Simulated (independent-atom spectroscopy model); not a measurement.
Angle-resolved photoemission from 0.41 nm PbS on GaAs

Model calculation of the angle-resolved photoelectron peak ratio of a uniform film on a substrate, with effective attenuation lengths from TPP-2M inelastic mean free paths (nominal band gaps) corrected for elastic scattering by the single-scattering albedo, Dirac-Hartree-Slater cross sections, magic-angle geometry in the dipole approximation. Angles are from the surface normal. Film PbS (7.09 g/cm³) on GaAs (5.32 g/cm³), photon energy 1486.7 eV, peaks Pb 4d5/2 (film) and Ga 2p3/2 (substrate).

Attenuation lengths: 1.88 nm for the film peak in the film, 0.880 nm for the substrate peak in the film and 0.826 nm in the substrate.

The ratio is R = R∞·[1 − exp(−d/(L_f cos θ))]/exp(−d/(L_s cos θ)), with L_f and L_s the first two lengths and R∞ = 1.122 the ratio of the bulk signals, which holds the third.

```tsv
emission angle (°)	film/substrate ratio
0	0.351
10	0.358
20	0.382
30	0.429
40	0.512
45	0.577
50	0.668
55	0.801
```
